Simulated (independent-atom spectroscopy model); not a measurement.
**Angle-resolved photoemission from 0.73 nm HfN on MgO**

Calculated: angle-resolved photoelectron peak ratio of a uniform film on a substrate, with effective attenuation lengths from TPP-2M inelastic mean free paths (nominal band gaps) corrected for elastic scattering by the single-scattering albedo, Dirac-Hartree-Slater cross sections, magic-angle geometry in the dipole approximation. Angles are from the surface normal. Film HfN (13.4 g/cm³) on MgO (3.58 g/cm³), photon energy 1253.6 eV, peaks Hf 4d5/2 (film) and O 1s (substrate).

Attenuation lengths: 1.25 nm for the film peak in the film, 0.952 nm for the substrate peak in the film and 1.59 nm in the substrate.

The ratio is R = R∞·[1 − exp(−d/(L_f cos θ))]/exp(−d/(L_s cos θ)), with L_f and L_s the first two lengths and R∞ = 1.609 the ratio of the bulk signals, which holds the third.

```csv
emission angle (°),film/substrate ratio
0,1.53
10,1.57
20,1.68
30,1.91
40,2.33
45,2.67
50,3.17
55,3.91
```
